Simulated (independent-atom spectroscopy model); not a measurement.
Calculated for a thin film: kinematic factor at the mean atomic weight, Rutherford cross section in the laboratory frame with L'Ecuyer screening, area = atoms × cross section. Energy loss, isotope splitting and nuclear resonances are left out, resolution is ideal, and atoms about as light as the ion give no peak. Conditions: 1.5 MeV ⁴He ions, scattering angle 160°.

Task: Which composition gives this spectrum?

| energy (keV) | relative intensity |
| --- | --- |
| 1200 | 100.0 |
| 1296 | 31.4 |
| 1343 | 99.6 |

In this model the signal per atom, relative to the largest, is 0.287 for the peak at 1200, 0.631 for the peak at 1296, 1.00 for the peak at 1343.

A. CeGa₂Pd₂
B. CeGa₆Pd
C. CeGaPd
D. Ce₂Ga₇Pd

Result: D. Assignments: 1200 Ga, 1296 Pd, 1343 Ce. Intensity over signal per atom gives Ga 100.0/0.287 ≈ 350, Pd 31.4/0.631 ≈ 50, Ce 99.6/1.00 ≈ 100, in the ratio 7 : 1 : 2.
